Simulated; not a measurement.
SnC (zinc blende, space group No. 216) at seven volumes, the unnamed program at the PBEsol level (PAW), scaled uniformly. One row is withheld.

| V (Å³/atom) | P (GPa) | gap on the k-mesh (eV) |
|---|---|---|
| 14.512 | 15.80 | 1.18 |
| 14.990 | ? | ? |
| 15.468 | 4.41 | 0.94 |
| 15.947 | 0.00 | 0.78 |
| 16.425 | -3.73 | 0.61 |
| 16.904 | -6.86 | 0.45 |
| 17.382 | -9.50 | 0.28 |

Problem. Fit the shown pressures and predict the withheld one.

Solution. Third-order Birch–Murnaghan: P = (3/2)B₀(x^(7/2) − x^(5/2))[1 + (3/4)(B′ − 4)(x − 1)] with x = (V₀/V)^(2/3). Least squares on the six rows gives V₀ = 15.947 Å³/atom, B₀ = 134.6 GPa, B′ = 4.64. At V = 14.990, x = 1.0421 and P = 9.62 GPa. The run itself gave 9.63 GPa.

Problem. Do the same for the gap.

Solution. A parabola in y = ln(V/V₀) gives E_g = 0.78 + (-5.1)y + (-9)y² eV; at y = -0.0619 that is 1.06 eV. The run gave 1.11 eV, so one smooth curve does not hold; the edges may move to other bands or points.

Space group F-43m (zinc blende). The start of the workflow was typed in or built on a structure type; neither database checked (COD, Materials Project) lists it. Whether it is the stable phase at ambient conditions was not checked. The cell was relaxed with PBEsol under the symmetry of its start; its stability against distortions is not shown here. Its formation energy is positive at this level, so the cell may be metastable or incomplete. Scalar-relativistic: spin–orbit coupling is off unless named, which matters more the heavier the elements.

Potentials: the later of the program's two PAW sets.
